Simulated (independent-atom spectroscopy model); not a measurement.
Lu₇Te₂Pd₂: ion backscattering

Material: Lu₇Te₂Pd₂, density 10.086 g/cm³ (from a cell in the Crystallography Open Database). Calculated for a thin film: kinematic factor at the mean atomic weight, Rutherford cross section in the laboratory frame with L'Ecuyer screening, area = atoms × cross section. Energy loss, isotope splitting and nuclear resonances are left out, resolution is ideal, and atoms about as light as the ion give no peak.

Input settings:

```yaml
task: "rbs"
elements: ["Lu", "Te", "Pd"]
counts: [7, 2, 2]
density: 10.086   # g/cm^3
ion: "He"
ion_energy: 1.0   # MeV
scattering_angle: 150   # deg
```

Conditions: 1 MeV ⁴He ions, scattering angle 150°.

| energy (keV) | assignment | relative intensity | kinematic factor | cross section (b/sr) |
| --- | --- | --- | --- | --- |
| 869 | Pd | 12.1 | 0.8690 | 12.4 |
| 889 | Te | 15.5 | 0.8895 | 15.8 |
| 918 | Lu | 100.0 | 0.9182 | 29.1 |

Q: How do the shares of the listed intensity compare with the atomic fractions?

A: Lu: 78.4 % of the intensity, 63.6 % of the atoms; Te: 12.1 % of the intensity, 18.2 % of the atoms; Pd: 9.5 % of the intensity, 18.2 % of the atoms. The Rutherford cross section grows roughly as Z².
